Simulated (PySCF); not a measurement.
A molecule has these computed properties:

- mean static polarisability (PBE/def2-TZVP, PySCF; gas phase, geometry r2SCAN-D4/def2-SVP): 52.3 bohr³
- highest occupied level (B3LYP/def2-TZVP, PySCF; gas phase, geometry r2SCAN-D4/def2-SVP): -7.83 eV
- mean static polarisability (B3LYP/def2-TZVP, PySCF; gas phase, geometry r2SCAN-D4/def2-SVP): 50.7 bohr³
- orbital gap (B3LYP/def2-TZVP, PySCF; gas phase, geometry r2SCAN-D4/def2-SVP): 8.71 eV
- dipole moment (B3LYP/def2-TZVP, PySCF; gas phase, geometry r2SCAN-D4/def2-SVP): 2.59 D
- orbital gap (PBE/def2-TZVP, PySCF; gas phase, geometry r2SCAN-D4/def2-SVP): 6.86 eV
- highest occupied level (PBE/def2-TZVP, PySCF; gas phase, geometry r2SCAN-D4/def2-SVP): -6.44 eV
- dipole moment (PBE/def2-TZVP, PySCF; gas phase, geometry r2SCAN-D4/def2-SVP): 2.41 D

To which candidate do these values belong?
A) CH4Cl2OSi2 (SMILES Cl[Si]1(Cl)CO[SiH2]1)
B) C4H4F2 (SMILES F[C@@H]1C=C[C@H]1F)
C) C4H7FO (SMILES C[C@@]1(F)CCO1)
D) C4H8BF (SMILES C=CB(F)CC)

C, C4H7FO (SMILES C[C@@]1(F)CCO1). The others differ: C4H4F2 (SMILES F[C@@H]1C=C[C@H]1F) has dipole moment 1.88 D (PBE/def2-TZVP, PySCF; gas phase, geometry PBE-D3(BJ)/def2-SVP) and orbital gap 5.39 eV (PBE/def2-TZVP, PySCF; gas phase, geometry PBE-D3(BJ)/def2-SVP); C4H8BF (SMILES C=CB(F)CC) has orbital gap 4.53 eV (PBE/def2-TZVP, PySCF; gas phase, geometry PBE0-D3(BJ)/def2-SVP) and orbital gap 6.36 eV (B3LYP/def2-TZVP, PySCF; gas phase, geometry PBE0-D3(BJ)/def2-SVP); CH4Cl2OSi2 (SMILES Cl[Si]1(Cl)CO[SiH2]1) has dipole moment 0.56 D (PBE/def2-TZVP, PySCF; gas phase, geometry PBE0-D3(BJ)/def2-SVP) and mean static polarisability 92.3 bohr³ (PBE/def2-TZVP, PySCF; gas phase, geometry PBE0-D3(BJ)/def2-SVP).
